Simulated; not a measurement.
Mg2Si:
```yaml
crystal:
  lattice:
    - [0.00000, 3.16900, 3.16900]
    - [3.16900, 0.00000, 3.16900]
    - [3.16900, 3.16900, 0.00000]
  atoms:
    - { symbol: Si, position: [0.00000, 0.00000, 0.00000] }
    - { symbol: Mg, position: [0.25000, 0.25000, 0.25000] }
    - { symbol: Mg, position: [0.75000, 0.75000, 0.75000] }
```

Relaxed with r²SCAN.

Question: Give the optical modes at the zone centre with their infrared activity from DFPT, r²SCAN (plane waves, PAW).

Answer: Transverse frequencies, without the LO–TO term; a row sums one degenerate level.

```json
[
 {"ω (cm⁻¹)": "265", "degeneracy": "3", "IR ((D/Å)²/amu)": "0.00", "activity": "IR-inactive", "symmetry": "T2g"},
 {"ω (cm⁻¹)": "284", "degeneracy": "3", "IR ((D/Å)²/amu)": "50.28", "activity": "IR", "symmetry": "T1u"}
]
```

Question: How high does the top mode go among those that the LO–TO term moves?

Answer: 353 cm⁻¹ for q along x.

Space group Fm-3m (fluorite or antifluorite type). The r²SCAN relaxation kept the symmetry of its start; phonons on a q-mesh show no instability.

Potentials: the later of the program's two PAW sets.
